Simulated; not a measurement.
## GaMo3N, first-principles data

GaMo$_{3}$N:
```cif
data_GaMo3N
_chemical_formula_sum 'Ga1 Mo3 N1'
_space_group_name_H-M_alt 'P 1'
_space_group_IT_number 1
_cell_length_a 4.06210
_cell_length_b 4.06210
_cell_length_c 4.06210
_cell_angle_alpha 90.000
_cell_angle_beta 90.000
_cell_angle_gamma 90.000
loop_
_space_group_symop_operation_xyz
  'x, y, z'
loop_
_atom_site_label
_atom_site_type_symbol
_atom_site_fract_x
_atom_site_fract_y
_atom_site_fract_z
_atom_site_occupancy
Ga1 Ga 0.00000 0.00000 0.00000 1
Mo1 Mo 0.00000 0.50000 0.50000 1
Mo2 Mo 0.50000 0.00000 0.50000 1
Mo3 Mo 0.50000 0.50000 0.00000 1
N1 N 0.50000 0.50000 0.50000 1
```

Space group Pm-3m (No. 221), anti-perovskite; conventional cell a = 4.0621 Å, b = 4.0621 Å, c = 4.0621 Å, α = 90.00°, β = 90.00°, γ = 90.00°.

Method: PBEsol (plane waves, PAW). Geometry: relaxed at this level of theory. Other levels are named where they apply.

**Cell and energy**

| Item | Result |
|---|---|
| Volume per atom | 13.41 Å³ |
| Density | 9.21 g/cm³ |
| Formation energy from the elements (no fitted shifts) | -0.26 eV/atom |

**Electronic structure**

| Property | Result |
|---|---|
| Electronic character | metallic (no gap) |
| Density of states at the Fermi level | 0.59 states/eV per atom (mean over ±0.08 eV) |
| Gap with spin–orbit coupling | none (metallic) |

**Magnetism**

| Item | Value |
|---|---|
| Magnetic order | non-magnetic (starting moments vanished) |

**Mechanics**

| Property | Result |
|---|---|
| Bulk modulus (Birch–Murnaghan fit) | 264 GPa |
| Pressure derivative B′ | 4.4 |
| Elastic constants (relaxed ions, GPa) | C11 = 540, C12 = 128, C44 = 87.1 |
| Mechanical stability | stable (all eigenvalues of C positive) |
| Hill bulk and shear moduli | 265 and 124 GPa |
| Young's modulus | 322 GPa |
| Poisson's ratio | 0.30 |
| Debye temperature from the elastic constants | 514 K |

**Phonons**

| Property | Value |
|---|---|
| Highest zone-centre frequency | 615 cm⁻¹ |
| Zone-centre stability | unstable, softest mode 27i cm⁻¹ |

The start of the workflow was typed in or built on a structure type; neither database checked (COD, Materials Project) lists it. Its standing as an ambient phase is unchecked. Symmetry was held in the PBEsol relaxation; phonons show weakly imaginary modes. The workflow began spin-polarised and lost its moments. As this level gives no gap, shear constants depend on the k-mesh and smearing (Fermi–Dirac, 0.1 eV here). As this level gives no gap, phonon frequencies hold no LO–TO term and depend on the k-mesh and smearing (Fermi–Dirac, 0.1 eV here). The references are the lowest solids computed at this level, not always the standard phases (solids in place of the gases). Scalar-relativistic: spin–orbit coupling is off unless named, which matters more the heavier the elements.

Potentials: the later of the program's two PAW sets.
